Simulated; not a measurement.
**Formation energy of ThAs in the WC-type structure**

The computed numbers are results of LDA, scalar-relativistic (no spin polarisation) in a plane-wave PAW code at 420 eV, Γ-centred 10×10×8 mesh, 0.05 eV Gaussian smearing. The datasets are the program's generated set soft_2.

The start was a prototype's sites filled with these elements. The Crystallography Open Database lists the compound in space group Fm-3m (rock salt), so this is a trial structure.

Symmetry: P-6m2, No. 187, hexagonal system. Conventional cell: a = 3.959 Å, b = 3.959 Å, c = 3.832 Å, α = 90.00°, β = 90.00°, γ = 120.00°. Around Th (site symmetry -6m2) lie 6 As at 2.98 Å. As (site symmetry -6m2) is surrounded by 6 Th at 2.98 Å. (Neighbours are counted to 15 % beyond the shortest distance.)

The elements were computed in their standard states with the same datasets, cutoff and functional (metals past bismuth relaxed, though not below 94.5 % of their measured volumes, the rest of the way estimated from pressure and bulk modulus). Absolute energies hang on the potentials; compare differences alone.

Energy of the relaxed cell (2 atoms, smearing extrapolated to zero): -17648.314 eV. Elements, in eV/atom: Th -12872.385, As -4773.672.

Question: What is the formation energy?

Answer: [-17648.314 − (1 × -12872.385 + 1 × -4773.672)] / 2 = -1.13 eV/atom, or -109 kJ per mole of atoms.

The value is for 0 K, without zero-point energy. A negative value shows stability against the elements alone, not against other compounds or structures.

The calculation's cell holds 27 valence electrons, an odd number. Without magnetic order each band takes two, so one stays part-filled and the crystal must be a metal. (Only strong correlation, outside this picture, could make a Mott insulator of it.) A formal count (Th⁴⁺, As³⁻) leaves 1 electron a formula unit beyond the anions' closed shells. It goes into the bands above the anion p states, which fits the metal found.

No spin–orbit coupling, a notable omission for heavy elements. Spin polarisation wasn't tried.

Time and hardware: the LDA single point behind this (2 atoms in its input) needed 10 s on 4 threads (processor not recorded). The program was a development build.
